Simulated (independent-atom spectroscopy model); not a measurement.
Electron backscattering and penetration of Lu₃Pt₄

Material: Lu₃Pt₄, density 16.159 g/cm³ (from a DFT-relaxed cell). Monte Carlo simulation with 6000 electron tracks, free-atom Dirac elastic cross sections and the Joy-Luo stopping power; no straggling, secondaries or channelling.

Input settings:

```yaml
task: "sem"
elements: ["Lu", "Pt"]
counts: [3, 4]
density: 16.159   # g/cm^3
beam_energy: [3, 5, 10]   # keV
tilt: 60   # deg
```

Beam tilt 60° from the normal.

```tsv
beam (keV)	backscatter coefficient	mean exit energy / beam energy	depth holding 99 % of tracks (nm)	median deposition depth (nm)	radius holding 90 % of exits (nm)
3	0.60	0.77	37	8.0	20
5	0.61	0.79	70	17	40
10	0.61	0.82	200	50	110
```

Run: 0.43 s of CPU time on 1 thread of Intel(R) Xeon(R) Processor @ 2.60GHz (shared host), peak memory 0.87 GiB.
